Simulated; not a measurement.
# What DFT gives for BeNi

```
Be Ni
1.0
     2.57642    0.00000    0.00000
     0.00000    2.57642    0.00000
     0.00000    0.00000    2.57642
Be Ni
1 1
Direct
  0.00000 0.00000 0.00000
  0.50000 0.50000 0.50000
```

Method: r2SCAN, no spin polarisation; PAW, plane waves to 500 eV, 13×13×13 Γ-centred mesh, fermi-dirac occupations (width 0.0104 eV), atoms fixed.

Question: Which element gives electrons and which takes them?

Answer: Bader charges in e: Be +1.57, Ni -1.57. In the mean Be gives up most and Ni takes most.

Question: Is it stable against the elements?

Answer: -0.46 eV an atom against the elements' usual phases (free molecules for gases, crystals otherwise, with no correction for O₂ or N₂), so it is bound against them; other compounds may still compete. Relaxing would lower it.

Question: What does the stress say?

Answer: The pressure is 2.6 GPa (compression positive), so with the atoms held at these fractions the cell would first expand.

Question: Metal or insulator?

Answer: It is a metal, with about 0.78 states/eV a cell as the mean within 0.25 eV of the Fermi level, mostly Ni d (61 %) and Ni s (17 %).

Origin: a known structure type with other elements, at an estimated volume, so it need not be a known compound. Caveats: no spin polarisation, so a magnetic state may lie lower.

Cost: the run behind this (2 atoms in its input) took 9.1 s of wall time on one thread (processor not recorded). The program was a development build.
